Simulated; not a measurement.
**ThSiS: Hubbard U by linear response, PBEsol +U (Th: linear-response) (computed with an electronic-structure code, plane waves, PAW)**

Command:

```bash
dft run input.yaml --threads 8 --pin off --max-ram 12288MiB --backend cpu --events-out ev --progress --plain --runs-dir out
```

input.yaml:

```yaml
crystal:
  lattice:
    - [-1.9537234828, 1.9537234828, 8.5874129158]
    - [1.9537234828, -1.9537234828, 8.5874129158]
    - [1.9537234828, 1.9537234828, -8.5874129158]
  atoms:
    - { symbol: S, position: [0.6875906932, 0.6875906932, 0.0] }
    - { symbol: S, position: [0.3124093068, 0.3124093068, 0.0] }
    - { symbol: Si, position: [0.0, 0.5, 0.5] }
    - { symbol: Si, position: [0.5, 0.0, 0.5] }
    - { symbol: Th, position: [0.8624229933, 0.8624229933, 0.0] }
    - { symbol: Th, position: [0.1375770067, 0.1375770067, 0.0] }
basis:
  ecutwfc: 420
  ecutrho_ratio: 4
kpoints:
  mp_grid: { grid: [10, 10, 10] }
hamiltonian:
  xc: pbesol
  hubbard:
    sites: [{ species: Th, l: f, u_eff: linear-response }]
    lr: { qmesh: [2, 2, 2] }
scf:
  occupations: { method: gaussian, width: 0.05 }
output:
  forces: true
  stress: true
  eigenvalues: true
  populations: true
  hubbard: { sites: [{ species: Th, l: f }] }
  dos: { projected: true, de: 0.02 }
  write_density: true
  write_potential: true
  elf: true
  volumetric_format: npy
```

Q: What does this run give?

A: Hubbard U for Th (atom 5) = 2.23 eV from χ0 = -0.286 and χ = -0.175 eV⁻¹; gap on the mesh zero (metallic on this mesh); pressure -2.2 GPa.

Output (shortened):

```
S: projections on atomic orbitals take those of the free atom [Ne] 3s2 3p4, of charge +0.00 (hamiltonian.pseudopotentials.projection_atoms); the dataset's partial waves leave at most 1.6e-7 of an orbital's norm unspanned inside its sphere
Si: projections on atomic orbitals take those of the free atom [Ne] 3s2 3p2, of charge +0.00 (hamiltonian.pseudopotentials.projection_atoms); the dataset's partial waves leave at most 6.1e-8 of an orbital's norm unspanned inside its sphere
[…]
LR-U cycle 1: input U_eff = [0.000, 0.000] eV
LR-U reference ψ shed before the perturbed-orbit SCFs — 0.11 GiB of wavefunction and exchange-operator storage released
LR-U cycle 1: largest |computed − input| of the U and V asked for = 2.2260 eV
LR-U result after 1 cycle(s), on the 2×2×2 q mesh at shift [0, 0, 0]:
[…]
  atom   3  Si    -0.00000000     0.00000000    -0.00000000
  atom   4  Si     0.00000000     0.00000000     0.00000000
  atom   5  Th    -0.00000000    -0.00000000    -0.06178216
  atom   6  Th     0.00000000    -0.00000000     0.06178216
--- Stress (GPa, compression-positive) ---
       -2.419917       0.000000      -0.000000
        0.000000      -2.419917      -0.000000
        0.000000       0.000000      -1.658160
  P = ⅓ Tr σ = -2.1660 GPa (-21.660 kbar)
--- Löwdin populations: 6 sites ---
  site symbol       q [e]
     0      S      6.1327
     1      S      6.1327
     2     Si      4.0497
     3     Si      4.0497
     4     Th     11.7310
     5     Th     11.7310
  spilling = 0.003934 (of n_electrons = 44.000000)
--- Occupation matrices: 2 shells (run DFT+U table (all-electron-ortho-atomic); ε = 1.29e-3) ---
  Th4 f_5F: site group C4v (4mm)
  Th4 f_5F -      Tr n = 0.2402  λ = 0.023 0.023 0.034 0.034 0.039 0.039 0.047  [2× xz2 0.26 E(1.00) | 2× z(x2-y2) 0.50 B1(0.50) | 2× x(x2-3y2) 0.26 E(1.00) | z3 1.00 A1(1.00)]
  Th5 f_5F: site group C4v (4mm)
  Th5 f_5F -      Tr n = 0.2402  λ = 0.023 0.023 0.034 0.034 0.039 0.039 0.047  [2× xz2 0.26 E(1.00) | 2× z(x2-y2) 0.50 B1(0.50) | 2× x(x2-3y2) 0.26 E(1.00) | z3 1.00 A1(1.00)]
  Tr n, λ and their labels are of the run-group-symmetrised matrices; stabiliser: 32 of 32 elements of G0×{1,Θ} (closed), max defect 1.5e-16 at τ = 2.7e-4
```

Time: 100 s on 8 threads of Arm Neoverse V1 (shared host), peak memory 2.8 GiB.

Caveats: U wasn't tested against a finer q mesh; a shell that carries U holds about half an electron or less, so its U is sensitive to the projectors and mainly moves empty levels; filled bands differ between k-points; its cell was relaxed in this study with PBE, without a dispersion term; spin–orbit coupling is left out; stress loosely converged; the structure was taken from the Materials Project database, whose cells are computed, and wasn't matched to a measured crystal.
